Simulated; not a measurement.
The relaxed structure here is a generated cell of Ta2Si: the first start was made by a random draw of sites in a space group, and the end was not matched to a known phase here, so it may be hypothetical.

One stationary structure of Ta$_{2}$Si. These are r2SCAN (plane waves to 500 eV, PAW, scalar-relativistic) values and carry that method's errors.

```
CELL_PARAMETERS angstrom
      6.04795     0.00000     0.00000
      0.00000     6.04795     0.00000
      0.00000     0.00000     2.80520
ATOMIC_POSITIONS crystal
  Si 0.00000 0.00000 0.50000
  Si 0.50000 0.50000 0.50000
  Ta 0.16101 0.33899 0.00000
  Ta 0.83899 0.66101 0.00000
  Ta 0.66101 0.16101 0.00000
  Ta 0.33899 0.83899 0.00000
```

### Question
Find the space group and the Wyckoff positions (tolerance 0.01 Å).

### Answer
Space group P4/mbm (No. 127); a = b = 6.0480 Å, c = 2.8052 Å, α = β = γ = 90.00°

| atom | site | symmetry | x | y | z |
|---|---|---|---|---|---|
| Si | 2b | 4/m.. | 0.5000 | 0.5000 | 0.5000 |
| Ta | 4g | m.2m | 0.1610 | 0.3390 | 0.0000 |

### Question
Give the shortest distances between elements (the closest pairs, up to four, under 3.6 Å).

### Answer
Si–Ta 2.67 Å; Ta–Ta 2.75 Å; Si–Si 2.81 Å.

| Quantity | Result |
|---|---|
| Volume per atom | 17.10 Å³ |
| Band gap | no gap (metallic) |
| Density of states at the Fermi level | about 0.73 states/eV/atom (0.05 eV Fermi–Dirac broadening, 8×8×16 k-mesh) |

The run was made without spin polarisation, so magnetism was not tested.

The run could not lose the symmetry of its start, so the end can be a saddle point.
